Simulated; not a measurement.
# Heat capacity per volume for small, fast devices

A short materials screen. The energy that a pulse needs to warm a small volume, and the thermal time constant, scale with heat capacity per volume.

AlN serves as the reference. A cube of 10 nm edge is warmed by 50 K from 300 K, with the heat capacity held at its 300 K value. All rows have a gap.

**Data**

Where the numbers come from: C_V, highest phonon, zero-point energy, vibrational entropy: LDA, harmonic phonons over the whole zone; volume per atom: LDA, relaxed cell.

Model: share of the Dulong–Petit value = C_V/24.94; C per volume = C_V/(0.6022 V); energy = C per volume × edge³ × ΔT, with 1 nm³ = 10⁻²¹ cm³.

```tsv
crystal	C_V at 300 K (J/(K·mol of atoms))	V (Å³/atom)	highest phonon (cm⁻¹)	zero-point energy (meV/atom)	vibrational entropy at 300 K (J/(K·mol of atoms))	share of 3R (%)	C per volume (J/(K·cm³))	energy (fJ)
AlN (wurtzite), reference	15.0	10.21	916	98	10.2	60	2.440	0.12
Ga3AlN4 (P-43m, cP8)	16.9	10.85	788	83	14.6	68	2.587	0.13
GaP (zinc blende)	21.7	19.59	396	47	26.0	87	1.839	0.092
AlAs (zinc blende)	22.0	22.30	395	44	27.5	88	1.638	0.082
cubic BN	7.9	5.74	1298	161	3.3	32	2.285	0.11
```

Runs started from generated or typed cells of the structure named: AlN; GaP; AlAs; cubic BN. No claim is made that these are known or stable phases: Ga3AlN4 (P-43m, cP8). Over 15 meV/atom above the lowest phase of their formula at hand: cubic BN (60 meV/atom above layered BN, r²SCAN without a dispersion term, which leaves the true order of the two open). Spin–orbit coupling is left out unless named.

**Worked example**

For GaP, step by step:

share of 3R: 100 × 21.7/24.94 = 87 %; heat capacity per volume: 21.7/(0.6022 × 19.59) = 1.839 J/(K·cm³); energy: 1.839 × 10³ × 50 × 10⁻⁶ = 0.092 fJ.

Arithmetic for AlN:

- share of 3R: 100 × 15.0/24.94 = 60 %
- heat capacity per volume: 15.0/(0.6022 × 10.21) = 2.440 J/(K·cm³)
- energy: 2.440 × 10³ × 50 × 10⁻⁶ = 0.12 fJ

**Result**

In order of heat capacity per volume, lowest first: AlAs (1.638 ± 0.088), GaP (1.839 ± 0.099), cubic BN (2.285 ± 0.12) ≈ AlN (2.440 ± 0.13) ≈ Ga3AlN4 (P-43m, cP8) (2.587 ± 0.14). The ± follows from allowances picked for this note (C_V 2 %, volume per atom 4 %, 3 % for the model), carried to first order and added in quadrature; ≈ joins neighbours closer than their two ± added in quadrature. 2 of the 4 others clearly beat the reference on this figure.

**Caveats**

Constant-volume harmonic values; C_P is higher, by little in stiff crystals and by several percent in soft ones. Where several phases of a formula are at hand, those over 0.1 eV/atom above the lowest were not drawn (by r²SCAN where it compared them, else by the largest value; a layered or molecular lowest phase counts only with a dispersion term); other phases could lie lower still. Values belong to the structures named, which need not be the stable ones; other polymorphs differ. Rows were sampled with a lean to familiar crystals, related or not, whatever their agreement with measurement; tables with many equal figures were not kept. Limits of the draw: crystals with a gap; no unfamiliar magnets, and cubic perovskites only if shown or known to be stable. As a rule kept out of such tables: 4f compounds, open-shell compounds run without a Hubbard term, cells found unstable in the tests at hand, cells close to a higher symmetry, and runs set to a pressure or over 12 % in volume from the crystal's fullest run.
